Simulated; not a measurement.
Formation energies at 0 K from the unnamed program at the PBE level (PAW), against the elements in the same set-up, with no fitted corrections:

| phase | ΔH_f (eV/atom) |
|---|---|
| CoSi, P2_13 (Co on 4a, Si on 4a) | -0.604 |
| Co2Si, Pnma (Co on 4c, Co on 4c, Si on 4c) | -0.444 |

### Question
Is CoSi2, fluorite or antifluorite type stable against these phases and the elements? Estimate its formation energy too.

### Answer
Its ΔH_f is -0.465 eV/atom. The lowest competing mixture is 0.67 CoSi + 0.33 Si (fractions of atoms) at -0.403 eV/atom, so it lies 62 meV/atom below it and is stable within this set. The full set behind this holds at least three quarters of the ordered compounds of these elements in the selection from the Crystallography Open Database that was checked; others could change the result.

Spin orders computed, not proven ground states: Co2Si, Pnma (Co on 4c, Co on 4c, Si on 4c) ferromagnetic. All cells were relaxed under the symmetry of their starts (and spin orders); stability against distortions was not tested throughout. Rows with no word on spin ran without spin polarisation.

Potentials: the earlier of the program's two PAW sets.

Formation energies count from the lowest solids of the elements computed at the same level, not from gases.
